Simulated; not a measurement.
Kick test of a cell of BaMg2

It was reached by relaxing an invented guess, and it needn't be the stable form of this composition.

Computed with DFT PBE, scalar-relativistic, plane waves, PAW. Settings: cutoff 420 eV, Γ-centred mesh 14×14×14 on the computed 3-atom cell, Gaussian smearing of 0.10 eV; no spin polarisation.

The cell below (3 atoms, space group I4/mmm (No. 139)) is relaxed within its symmetry.

```yaml
crystal:
  lattice:
    - [-1.99923, 1.99923, 6.53449]
    - [1.99923, -1.99923, 6.53449]
    - [1.99923, 1.99923, -6.53449]
  atoms:
    - { symbol: Ba, position: [0.00000, 0.00000, 0.00000] }
    - { symbol: Mg, position: [0.30412, 0.30412, 0.00000] }
    - { symbol: Mg, position: [0.69588, 0.69588, 0.00000] }
```

For the test a repeat of it with 6 atoms (edges 5.65, 5.65, 7.12 Å) was strained at random (σ = 1.5 % a component), the atoms were moved at random (σ = 0.10 Å), and all was relaxed again on a coarse 4×4×4 mesh (in the run’s order of axes) with 0.20 eV smearing, with no symmetry imposed.

**Question.** Is the structure stable against such a distortion?

**Answer.** It doesn't return. The energy falls by 34 meV/atom on that mesh, the volume changes by 0.3 %, and the end has space group Cmcm (No. 63) at a loose tolerance. Relaxed again on a 6×6×6 mesh with 0.10 eV smearing, the new structure lies 26 meV/atom below the first (mesh in the axes of the run's cell; the cell below is made exact in the group named). Space group Cmcm (No. 63), orthorhombic, a = 12.718 Å, b = 6.037 Å, c = 5.446 Å. Ba is surrounded by 8 Mg at 3.66–3.84 Å, 2 Ba at 3.85 Å, 2 Ba at 4.29 Å and 2 Mg at 4.34 Å; Mg has 6 Mg at 3.19–3.27 Å, 4 Ba at 3.66–3.84 Å and 1 Ba at 4.34 Å.

```yaml
crystal:
  lattice:
    - [6.35924, -3.01851, 0.00000]
    - [6.35924, 3.01851, 0.00000]
    - [0.00000, 0.00000, 5.44603]
  atoms:
    - { symbol: Ba, position: [0.22519, 0.77481, 0.75000] }
    - { symbol: Ba, position: [0.77481, 0.22519, 0.25000] }
    - { symbol: Mg, position: [0.14439, 0.44573, 0.25000] }
    - { symbol: Mg, position: [0.44573, 0.14439, 0.75000] }
    - { symbol: Mg, position: [0.55427, 0.85561, 0.25000] }
    - { symbol: Mg, position: [0.85561, 0.55427, 0.75000] }
```

Wall-clock times, where recorded: PBE single point (6 atoms), 7.2 s; PBE cell relaxation (3 runs, 3 to 6 atoms), 53 s to 3.8 min each. They ran on one thread of Arm Neoverse V2. Launch command: `dft run input.yaml --threads 1 --pin off --max-ram 2560MiB --backend cpu --events-out ev --progress --plain --runs-dir out`. Each time covers all that its run computed. The hosts were shared, and the program was a development build.
